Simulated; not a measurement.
**Ti₆O and its competing phases**

All numbers below come from an electronic-structure code, DFT PBE, scalar-relativistic, plane waves, PAW. Settings: cutoff 420 eV, Γ-centred meshes spaced at most about 0.3 Å⁻¹, and about 0.25 Å⁻¹ or finer for metals (2π included), Gaussian smearing. No spin polarisation.

Energies over the elements count from the elements' standard structures at the same level (O₂ as a molecule), with no fitted energy shifts.

These are static total energies at zero pressure.

The competitors are the elements and 17 reference phases of this chemical system (from databases or known types, among them Ti10O13, Ti2O, Ti2O3, Ti3O, Ti3O2, Ti3O4, Ti3O5, Ti4O3), relaxed at the same level; some compounds that the Crystallography Open Database lists (Ti9O17) aren't among them, so the margin is a lower bound.

The candidate was reached from: random cell.

```
Ti O
1.0
    -3.02428    3.02428    3.02428
     3.02428   -3.02428    3.02428
     3.02428    3.02428   -3.02428
Ti O
6 1
Direct
  0.00000 0.33423 0.33423
  0.00000 0.66577 0.66577
  0.33423 0.00000 0.33423
  0.66577 0.00000 0.66577
  0.33423 0.33423 0.00000
  0.66577 0.66577 0.00000
  0.00000 0.00000 0.00000
```

Problem. Where does it stand against these competitors?

Solution. Not the lowest form: another structure of the same formula lies lower. Its formation energy is -0.087 eV/atom. The lowest competing phase at this composition is this:

```json
{"phase": "Ti6O", "space group": "P-31c (No. 163)", "source": "Materials Project", "share of atoms": "1.0000", "ΔE_f (eV/atom)": "-0.820"}
```

The candidate lies 0.73 eV/atom above this phase. Its margin to the true hull is at least that. The candidate matches no cell in the subsets of the Crystallography Open Database and the Materials Project at hand. A phase this far over the hull is unlikely to be made.
